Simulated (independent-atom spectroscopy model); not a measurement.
## GaN: electron backscattering and penetration

Material: GaN, density 6.15 g/cm³ (nominal value). Simulated by single-scattering Monte Carlo in a thick homogeneous target (6000 tracks per energy, so values carry statistical noise): Dirac partial-wave elastic cross sections of free atoms and continuous slowing down by the Joy-Luo formula, without straggling or secondary electrons. Tracks are followed down to 3 % of the beam energy or 100 eV, whichever is larger.

Beam tilt 0° from the normal.

| beam (keV) | backscatter coefficient | mean exit energy / beam energy | depth holding 99 % of tracks (nm) | median deposition depth (nm) | radius holding 90 % of exits (nm) |
| --- | --- | --- | --- | --- | --- |
| 2 | 0.28 | 0.67 | 40 | 12 | 19 |
| 20 | 0.27 | 0.68 | 1500 | 480 | 830 |
| 50 | 0.27 | 0.67 | 6900 | 2300 | 4000 |

Run: 2.0 s of CPU time on 1 thread of Intel(R) Xeon(R) Processor @ 2.60GHz (shared host), peak memory 0.87 GiB.
